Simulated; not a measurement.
ScAgSe2:
Space group P-3m1 (No. 164); a = b = 3.8962 Å, c = 6.6264 Å, α = β = 90.00°, γ = 120.00°

| atom | site | symmetry | x | y | z |
|---|---|---|---|---|---|
| Sc | 1a | -3m. | 0.0000 | 0.0000 | 0.0000 |
| Ag | 1b | -3m. | 0.0000 | 0.0000 | 0.5000 |
| Se | 2d | 3m. | 0.3333 | 0.6667 | 0.2317 |

Relaxed at zero pressure with the unnamed program at the r²SCAN level (PAW).

The volume is lowered by 3 % and shape and atoms relax at that volume. What pressure results, and how do the axes share the change?

2.2 GPa; a -1.0 %, b -1.0 %, c -1.1 %; the energy rises by 4 meV/atom.

The gap sampled on the k-mesh is 0.98 eV before. And after?

0.87 eV.

Give the new structure.


Space group P-3m1 (No. 164); a = 3.8580 Å, b = 3.8580 Å, c = 6.5555 Å, α = 90.00°, β = 90.00°, γ = 120.00°

```csv
atom,site,symmetry,x,y,z
Sc,1a,-3m.,0.0000,0.0000,0.0000
Ag,1b,-3m.,0.0000,0.0000,0.5000
Se,2d,3m.,0.3333,0.6667,0.2336
```

The phase is kept; no other phase was compared at this pressure.

The first step of the workflow began from a Materials Project structure, measured or hypothetical; the Crystallography Open Database copy checked does not list it. With Sc and Ag taken as one species the cell comes close to the higher symmetry P6_3/mmc, without reaching it exactly, so it may be an ordered model of a mixed-site phase. Its standing as an ambient phase is unchecked. The r²SCAN relaxation kept the symmetry of its start; whether a distortion lowers the energy is not shown. No spin polarisation was allowed. Scalar-relativistic: spin–orbit coupling is off unless named, which matters more the heavier the elements.

Potentials: the later of the program's two PAW sets.
